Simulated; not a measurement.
CaClF:
```yaml
crystal:
  lattice:
    - [3.86636, 0.00000, 0.00000]
    - [0.00000, 3.86636, 0.00000]
    - [0.00000, 0.00000, 6.87520]
  atoms:
    - { symbol: Ca, position: [0.00000, 0.50000, 0.80682] }
    - { symbol: Ca, position: [0.50000, 0.00000, 0.19318] }
    - { symbol: Cl, position: [0.50000, 0.00000, 0.64672] }
    - { symbol: Cl, position: [0.00000, 0.50000, 0.35328] }
    - { symbol: F, position: [0.50000, 0.50000, 0.00000] }
    - { symbol: F, position: [0.00000, 0.00000, 0.00000] }
```

Relaxed with r²SCAN.

Give charges and volumes of the independent atoms from Bader basins, with the unnamed program at the r²SCAN level (PAW).



```csv
atom,Bader charge (e),Bader volume (Å³)
Ca1,+1.66,12.1
Cl3,-0.82,26.9
F5,-0.85,12.4
```

Space group P4/nmm. The first step of the workflow began from a Materials Project structure, measured or hypothetical; the Crystallography Open Database files this formula in space group No. 129, but the cells were not matched. Whether it is the stable phase at ambient conditions was not checked. Symmetry was held in the r²SCAN relaxation; its stability against distortions is not shown here.

Potentials: the later of the program's two PAW sets.
